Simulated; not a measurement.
Settings compared: LaGeS

The input file (plane waves):

```yaml
crystal:
  lattice:
    - [3.959972, 0.0, 0.0]
    - [0.0, 3.959972, 0.0]
    - [0.0, 0.0, 8.629606]
  atoms:
    - { symbol: Ge, position: [0.0, 0.5, 0.632] }
    - { symbol: Ge, position: [0.5, 0.0, 0.368] }
    - { symbol: S, position: [0.0, 0.0, 0.0] }
    - { symbol: S, position: [0.5, 0.5, 0.0] }
    - { symbol: La, position: [0.0, 0.5, 0.2888] }
    - { symbol: La, position: [0.5, 0.0, 0.7112] }
  symmetry: { tolerance: 0.0003 }
kpoints:
  mp_grid: { grid: [5, 5, 2], shift: [0, 0, 0] }
magnetization:
  spin_polarized: false
scf:
  occupations: { method: fermi_dirac, width: 0.0707 }
hamiltonian:
  pseudopotentials: { kind: paw }
  xc: r2scan
basis:
  ecutwfc: 500
output:
  forces: true
  stress: true
  eigenvalues: true
```

Run with:

```bash
dft run input.yaml --threads 1 --pin off --max-ram 2560MiB --backend cpu --events-out ev --progress --plain --runs-dir out
```

Origin of the cell: a known structure type with other elements, at an estimated volume, so it need not be a known compound.

Output of this run (shortened):

```
Pseudopotentials: kind: paw
Pseudopotential: Ge, paw, valence charge 14, recommended cutoff 500 eV (meta_gga), Ge.paw
Pseudopotential: S, paw, valence charge 6, recommended cutoff 500 eV (meta_gga), S.paw
Pseudopotential: La, paw, valence charge 11, recommended cutoff 500 eV (meta_gga), La.paw
Functional definition: r2SCAN
  exchange = r2scan_x(k0 = k0, k1 = k1, a1 = a1)
  correlation = r2scan_c
Crystal: 6 atoms, lattice volume = 135.324 Å³
Basis set: ecut = 500 eV, 3431 PW (Γ), exchange–correlation on 120×120×256 points (64 copies of the dense FFT grid, shifted against one another)
Bands: 38, of which v1, the nominal top of the filled ones, is band 31 counted from 1 (30 counted from 0)
Symmetry: 16 space group operations
[… 11 lines left out …]
Initial density: superposition of atomic densities (neutral atoms: chi_scale 0, normalization atom), corrected by the library's trained network
Functional: x = r2scan, c = r2scan; τ floored in thin density (d = 2e-4 eV/Å³)
SCF iter   1: F=—  HF=-22949.578053 eV  Δρ=8.51e-3  dr2=1.90e-1  dr2_τ=1.67e-2
SCF iter   2: F=—  HF=-22949.748762 eV  Δρ=4.91e-3  dr2=6.78e-2  dr2_τ=8.27e-4  defer=2
SCF iter   3: F=—  HF=-22949.746316 eV  Δρ=1.98e-3  dr2=6.89e-3  dr2_τ=2.22e-4  defer=2
SCF iter   4: F=—  HF=-22949.746128 eV  Δρ=8.35e-4  dr2=1.52e-3  dr2_τ=2.13e-5  defer=2
SCF iter   5: F=—  HF=-22949.746397 eV  Δρ=2.62e-4  dr2=4.25e-4  dr2_τ=4.75e-6  defer=2
SCF iter   6: F=—  HF=-22949.746468 eV  Δρ=1.38e-4  dr2=3.67e-5  dr2_τ=1.67e-6  defer=2
SCF iter   7: F=—  HF=-22949.746471 eV  Δρ=4.76e-5  dr2=4.78e-6  dr2_τ=4.59e-8  defer=2
SCF iter   8: F=—  HF=-22949.746472 eV  Δρ=1.60e-5  dr2=5.53e-7  dr2_τ=8.27e-9  defer=2
SCF iter   9: F=-22949.746472 eV  HF=-22949.746472 eV  Δρ=3.06e-6  dr2=2.24e-8  dr2_τ=1.67e-10
SCF 1 converged in 9 iterations: F = -22949.746472 eV  dr2 = 2.24e-8
SCF converged after 9 iterations
Free energy (F): -22949.746472 eV
Harris-Foulkes:  -22949.746472 eV  (|F-HF|=7.93e-10)
Internal energy: -22949.695010 eV  (E = F + TS)
E sigma→0 (E₀):  -22949.720741 eV
Entropy (-TS):   -0.051462 eV (-8.577 meV/atom)
Fermi energy:    10.716412 eV
--- Per-component energies (eV) ---
  E_band       = -283.504954
  E_kinetic    = 824.878179
  E_local      = -6021.330796  (includes V_loc(G=0)·N_el)
  E_nonlocal   = 1080.628830
  E_hartree    = 2612.525287
  E_xc         = -589.168411
  E_vxc        = -650.410956  (∫ρ·V_xc dr)
  E_paw        = -16156.136180  (= ΣΔE_a)
  E_vpaw       = -775.596008  (= ΣTr[D̂ρ^β])
  E_aug_tail   = 0.000030  (compensation charges beyond the density's cutoff)
  E_vtau       = 33.271805  (kinetic-family band-sum trace: ∫τ·v_τ [+ j·A + Jᵃ·Aᵃ] dr)
  E_ewald      = -4698.837907
  E_core_change = -2.254040  (= ΣΔE_core)
  E_smearing   = -0.051462  (= −TS)
  Σ components = -22949.746472   (vs F -22949.746472, Δ=0.00e0)
--- Forces (eV/Å), atoms counted from 1 ---
  atom   1  Ge    -0.000000     0.000000    -0.938238
  atom   2  Ge     0.000000     0.000000     0.938238
  atom   3  S      0.000000     0.000000    -0.000000
  atom   4  S     -0.000000     0.000000     0.000000
  atom   5  La     0.000000     0.000000    -2.202579
  atom   6  La     0.000000     0.000000     2.202579
  max |Σ_I F_I| component: 0.0 eV/Å
--- Stress (GPa, compression-positive) ---
       10.461440      -0.000000       0.000000
       -0.000000      10.461440      -0.000000
        0.000000      -0.000000      -1.456175
  P = ⅓ Tr σ = 6.4889 GPa (64.889 kbar)
```

The same input was run again with these changes:

1. `hamiltonian.xc` r2scan → lda; `basis.ecutwfc` 500 → "25.7 Ry"
2. `crystal.symmetry` { tolerance: 0.0003 } → { detect: false }
3. `scf.occupations.width` 0.0707 → default; `scf.occupations.method` fermi_dirac → tetrahedron_uncorrected; `kpoints.mp_grid.grid` [5, 5, 2] → [3, 3, 1]
4. `hamiltonian.xc` r2scan → pbe96; `scf.max_iter` default → 50

| run | end | SCF iterations | P (GPa) | max force component (eV/Å) | moment (μB) | ΔE(σ→0) (meV/atom) |
| --- | --- | --- | --- | --- | --- | --- |
| base | converged | 9 | 6.49 | 2.203 | – | 0 |
| 1 | converged | 8 | 0.71 | 2.055 | – | – |
| 2 | converged | 10 | 6.49 | 2.203 | – | 0.00 |
| 3 | converged | 9 | 7.33 | 2.116 | – | 145.88 |
| 4 | input refused | 0 | – | – | – | – |

Energies are compared only where functional, datasets, charge and starting cell are the same.

Not properties of the system: run 1 (too coarse or loose: `basis.ecutwfc` = "25.7 Ry"), run 3 (too coarse or loose: `kpoints.mp_grid.grid` = [3, 3, 1]).

Caveats of the base run: no spin-orbit coupling, though heavy elements are present; the k mesh is coarse if the cell is a metal.

Run 1: the cutoff lies below the datasets' advice.

Time of the base run: 5.9 s of wall time on 1 CPU thread(s) of a shared host, from the program's own first density.
